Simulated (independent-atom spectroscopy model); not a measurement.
## X-ray reflectivity of HfN / B₄C / LiNbO₃ / SiO₂

Simulated: specular X-ray reflectivity by Parratt recursion with Névot-Croce roughness and Henke factors; no beam divergence or background; θ is the grazing angle of incidence, not 2θ. Photon energy 6930.3 eV; layers from the top.

```tsv
layer	density (g/cm³)	thickness (nm)	roughness of its top (nm)
HfN	13.34	2.04	0.35
B₄C	2.33	3.18	0.68
LiNbO₃	4.18	38.9	0.97
SiO₂	2.2	substrate	0.71
```

| θ (°) | log₁₀ R |
| --- | --- |
| 0.08 | -0.01 |
| 0.11 | -0.02 |
| 0.14 | -0.03 |
| 0.17 | -0.03 |
| 0.2 | -0.04 |
| 0.23 | -0.05 |
| 0.26 | -0.07 |
| 0.29 | -0.09 |
| 0.32 | -0.16 |
| 0.35 | -0.70 |
| 0.38 | -0.77 |
| 0.41 | -1.01 |
| 0.44 | -0.94 |
| 0.47 | -1.28 |
| 0.5 | -1.07 |
| 0.53 | -1.15 |
| 0.56 | -1.34 |
| 0.59 | -1.21 |
| 0.62 | -1.23 |
| 0.65 | -1.41 |
| 0.68 | -1.37 |
| 0.71 | -1.33 |
| 0.74 | -1.46 |
| 0.77 | -1.54 |
| 0.8 | -1.48 |
| 0.83 | -1.52 |
| 0.86 | -1.66 |
| 0.89 | -1.68 |
| 0.92 | -1.65 |
| 0.95 | -1.74 |
| 0.98 | -1.86 |
| 1.01 | -1.86 |
| 1.04 | -1.86 |
| 1.07 | -1.98 |
| 1.1 | -2.07 |
| 1.13 | -2.06 |
| 1.16 | -2.09 |
| 1.19 | -2.22 |
| 1.22 | -2.29 |
| 1.25 | -2.28 |
| 1.28 | -2.34 |
| 1.31 | -2.47 |
| 1.34 | -2.51 |
| 1.37 | -2.50 |
| 1.4 | -2.58 |
| 1.43 | -2.70 |
| 1.46 | -2.72 |
| 1.49 | -2.73 |
| 1.52 | -2.82 |
| 1.55 | -2.93 |

The reflectivity stays below one half from 0.35° on. Away from its ends the grid shows 6 minima deeper than 0.02 in log₁₀ R, and log₁₀ R is -2.9 at 1.55°. Above the critical angle this step would barely resolve the fastest fringes.
